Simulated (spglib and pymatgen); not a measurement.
```cif
data_Ce4S4
_chemical_formula_sum 'Ce4 S4'
_space_group_name_H-M_alt 'Fm-3m'
_space_group_IT_number 225
_space_group_name_Hall '-F 4 2 3'
_cell_length_a 5.68322
_cell_length_b 5.68322
_cell_length_c 5.68322
_cell_angle_alpha 90.000
_cell_angle_beta 90.000
_cell_angle_gamma 90.000
loop_
_atom_site_label
_atom_site_type_symbol
_atom_site_symmetry_multiplicity
_atom_site_Wyckoff_symbol
_atom_site_fract_x
_atom_site_fract_y
_atom_site_fract_z
_atom_site_occupancy
Ce1 Ce 4 a 0.00000 0.00000 0.00000 1
S1 S 4 b 0.50000 0.50000 0.50000 1
```

Problem. Which lines does a powder of this crystal give with Cu Kα radiation (λ = 1.54184 Å)?

Solution. Simulated powder pattern, Cu Kα, λ = 1.54184 Å (kinematic, ideal powder, no thermal factors, no anomalous dispersion; the 30 strongest lines at most, above 1 %, up to 2θ = 90°):

| 2θ (°) | I/Imax (%) | hkl |
|---|---|---|
| 27.18 | 70 | (111) |
| 31.48 | 100 | (200) |
| 45.12 | 72 | (220) |
| 53.47 | 34 | (311) |
| 56.06 | 25 | (222) |
| 65.72 | 11 | (400) |
| 72.50 | 14 | (331) |
| 74.69 | 32 | (420) |
| 83.29 | 24 | (422) |
| 89.63 | 11 | (511)+(333) |

Coordinates from mp-1096 of the Materials Project (computed, not measured). Analysis: spglib and pymatgen, 0.01 Å.
